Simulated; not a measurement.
NbAs$_{4}$Ge$_{2}$:
```
CELL_PARAMETERS angstrom
      3.73608     0.00000     0.00000
     -1.86804     3.23554     0.00000
      0.00000     0.00000    46.00000
ATOMIC_POSITIONS crystal
  As 0.33333 0.66667 0.39094
  Ge 0.66667 0.33333 0.41523
  As 0.66667 0.33333 0.46745
  Nb 0.00000 0.00000 0.50000
  As 0.66667 0.33333 0.53255
  Ge 0.66667 0.33333 0.58477
  As 0.33333 0.66667 0.60906
```
The run is spin-polarised, in the one order tried: ferromagnetic.
The layer is periodic in x and y and isolated along z.

Relaxed with r²SCAN+D4.

Question: All from DFT-r²SCAN+D4 with PAW potentials, unless another level is named. Give the net moment.

Answer: 0.14 μB per atom.

Question: Next, the Bader charges?

Answer: As -0.82 to -0.34, Ge +0.48, Nb +1.36 e.

Space group P-6m2 (MA2Z4 (prismatic core, outer Z over the empty site)-type). The layer was typed in or built on a layer type; whether it exists free-standing was not checked. Symmetry was held in the r²SCAN+D4 relaxation; its stability against distortions is not shown here. Spin order of the final state: ferromagnetic, the only order run, not a proven ground state. The cell computed holds one magnetic atom, so no antiferromagnetic order was within reach. Other orbital occupations within this spin state were not tried.

Potentials: the later of the program's two PAW sets.
